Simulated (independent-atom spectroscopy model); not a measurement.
CsRb₂MoF₆: X-ray fluorescence

Material: CsRb₂MoF₆, density 3.701 g/cm³ (from a DFT-relaxed cell). Calculated with the Sherman equation for a thick sample under monochromatic light: primary fluorescence only, ideal detector. Only a fixed set of main lines is modelled (Kα, Kβ; from Sc Lℓ, Lη, Lα, Lβ1-4,6,15, Lγ1-3; from Gd Mα and Mβ, which are rough), and Siegbahn partners within 80 eV are merged at their weighted mean. Lines under 1 keV or 0.3 % are left out.

Conditions: 15 keV photons, incidence 60°, take-off 40° from the surface.

```tsv
energy (keV)	assignment	relative intensity	depth (μm)
1.694	Rb Lα1,2	3.7	0.99
1.752	Rb Lβ1	1.9	1.1
1.823	Rb Lβ3,4	0.47	0.78
2.293	Mo Lα1,2	5.4	1.1
2.395	Mo Lβ1	2.0	1.2
2.467	Mo Lβ3,4	1.2	1.3
3.795	Cs Lℓ	2.8	2.7
4.142	Cs Lη	1.5	3.4
4.285	Cs Lα1,2	100.0	3.7
4.620	Cs Lβ1	69.6	4.5
4.690	Cs Lβ3,4	39.6	4.6
4.781	Cs Lβ6	1.1	4.8
4.935	Cs Lβ2,15	21.6	5.2
5.281	Cs Lγ1	11.1	4.6
5.549	Cs Lγ2,3	8.6	4.5
```

The depth is the 1/e sampling depth of each line in this geometry.

Q: How do the shares of the listed intensity compare with the atomic fractions?

A: Cs: 94.6 % of the intensity, 10.0 % of the atoms; Mo: 3.2 % of the intensity, 10.0 % of the atoms; Rb: 2.2 % of the intensity, 20.0 % of the atoms. Excitation, fluorescence yield and absorption in the matrix differ from line to line. No peak is listed for F (not excited, outside the range or under the cut).
